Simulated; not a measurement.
Rb2NaPdF6 in space group I4/mmm (No. 139; Pearson symbol tI20) under volume change, plane-wave PAW r²SCAN, shape and atoms relaxed at each volume.

| V (Å³/atom) | E − E(relaxed) (meV/atom) | P (GPa) | gap on the k-mesh (eV) |
|---|---|---|---|
| 14.215 | 22.5 | 5.68 | 0.88 |
| 14.684 | 9.3 | 3.40 | 0.90 |
| 15.153 | 2.2 | 1.54 | 0.92 |
| 15.621 | 0.0 | 0.00 | 0.94 |
| 16.090 | 1.9 | -1.24 | 0.96 |
| 16.558 | 7.1 | -2.27 | 0.99 |
| 17.027 | 14.9 | -3.09 | 1.01 |

Question: What does a third-order Birch–Murnaghan fit give for V₀, B₀ and B′?

Answer: V₀ = 15.62 Å³/atom, B₀ = 46.0 GPa, B′ = 5.7.

Question: How does the gap respond to pressure near equilibrium?

Answer: dE_g/d ln V ≈ 0.8 eV, so dE_g/dP = −(dE_g/d ln V)/B₀ ≈ -16 meV/GPa (for the gap sampled on this mesh).

The workflow started from a Materials Project entry (that database holds measured and hypothetical structures alike); the Crystallography Open Database copy checked does not list it. Its standing as an ambient phase is unchecked. The r²SCAN relaxation kept the symmetry of its start; whether a distortion lowers the energy is not shown. Spin order of the final state: ferromagnetic, chosen from 4 collinear starts compared on coarse meshes (ties went to the first, and starts can fall back to one state), not a proven ground state. Other orbital occupations within this spin state were not tried. No Hubbard U is applied. Spin–orbit coupling is left out wherever it is not named.

Potentials: the later of the program's two PAW sets.
